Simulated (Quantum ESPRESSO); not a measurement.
```yaml
crystal:
  lattice:
    - [1.83629, 1.06019, 5.06487]
    - [-1.83629, 1.06019, 5.06487]
    - [0.00000, -2.12037, 5.06487]
  atoms:
    - { symbol: Na, position: [0.49213, 0.49213, 0.49213] }
    - { symbol: C, position: [0.99921, 0.99921, 0.99921] }
    - { symbol: N, position: [0.07780, 0.07780, 0.07780] }
    - { symbol: O, position: [0.91822, 0.91822, 0.91822] }
```
The cell was made here from a computed Materials Project entry: Na1 and its equivalents moved by 0.04 Å along (0.00, 0.00, -1.00), space group kept. The parent is NaCNO in R3m; whether this form has been observed was not checked. Stability against distortions was not tested.

A lattice sum over point charges, one formal value an element (Na +1, C +4, N -3, O -2), with no Sternheimer factor, costs far less than a self-consistent run. Taken along the main axis of each site's self-consistent tensor, it gives:

```
site         V along that axis, point charges (a.u.)
-----------  ---------------------------------------
Na (atom 1)                                    0.065
C (atom 2)                                    -0.853
N (atom 3)                                     0.656
O (atom 4)                                     0.564
```

Problem. How do the values of a PBE PAW density (pw.x of a modified build of Quantum ESPRESSO, JTH datasets) with the all-electron reconstruction of Petrilli and co-workers compare?

Solution. 
```json
[
 {"site": "Na", "Vzz, PAW (a.u.)": "0.046", "PAW over point charges": "0.7"},
 {"site": "C", "Vzz, PAW (a.u.)": "-0.451", "PAW over point charges": "0.5"},
 {"site": "N", "Vzz, PAW (a.u.)": "-0.145", "PAW over point charges": "-0.2"},
 {"site": "O", "Vzz, PAW (a.u.)": "1.181", "PAW over point charges": "2.1"}
]
```
Along that axis the sign differs on N.  Cores are frozen. Against all-electron runs on small test molecules, this scheme's |Vzz| missed by +9 % on C, under 1 % on N, −2 to +6 % on O. Na had no test against all-electron runs.
